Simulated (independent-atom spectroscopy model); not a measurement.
X-ray reflectivity of Pt / Be / In / Nb / SiC

Model calculation of the specular X-ray reflectivity by Parratt recursion with Névot-Croce roughness and Henke factors; no beam divergence or background; θ is the grazing angle of incidence, not 2θ. Photon energy 10000 eV; layers from the top.

```
layer  density (g/cm³)  thickness (nm)  roughness of its top (nm)
   Pt            20.61            2.33                       0.43
   Be             1.67            17.5                       0.24
   In             6.98            22.3                       0.44
   Nb              7.6            12.7                       0.78
  SiC             3.21       substrate                       0.17
```

(θ (°), log₁₀ R): (0.060, -0.01), (0.070, -0.01), (0.080, -0.02), (0.090, -0.02), (0.100, -0.02), (0.110, -0.02), (0.120, -0.03), (0.130, -0.03), (0.140, -0.04), (0.150, -0.04), (0.160, -0.05), (0.170, -0.06), (0.180, -0.08), (0.190, -0.18), (0.200, -0.74), (0.210, -0.06), (0.220, -0.05), (0.230, -0.05), (0.240, -0.06), (0.250, -0.07), (0.260, -0.09), (0.270, -0.13), (0.280, -0.25), (0.290, -0.77), (0.300, -0.96), (0.310, -0.95), (0.320, -0.85), (0.330, -0.43), (0.340, -0.37), (0.350, -0.45), (0.360, -0.54), (0.370, -0.47), (0.380, -0.42), (0.390, -0.45), (0.400, -0.56), (0.410, -0.68), (0.420, -0.71), (0.430, -0.72), (0.440, -0.79), (0.450, -0.97), (0.460, -1.12), (0.470, -1.04), (0.480, -0.91), (0.490, -0.88), (0.500, -0.94), (0.510, -1.01), (0.520, -0.97), (0.530, -0.87), (0.540, -0.81), (0.550, -0.82), (0.560, -0.90), (0.570, -1.01), (0.580, -1.08), (0.590, -1.07), (0.600, -1.07), (0.610, -1.11), (0.620, -1.23), (0.630, -1.37), (0.640, -1.41), (0.650, -1.35)

The reflectivity stays below one half from 0.29° on. Away from its ends the grid shows 6 minima deeper than 0.02 in log₁₀ R, and log₁₀ R is -1.4 at 0.65°.
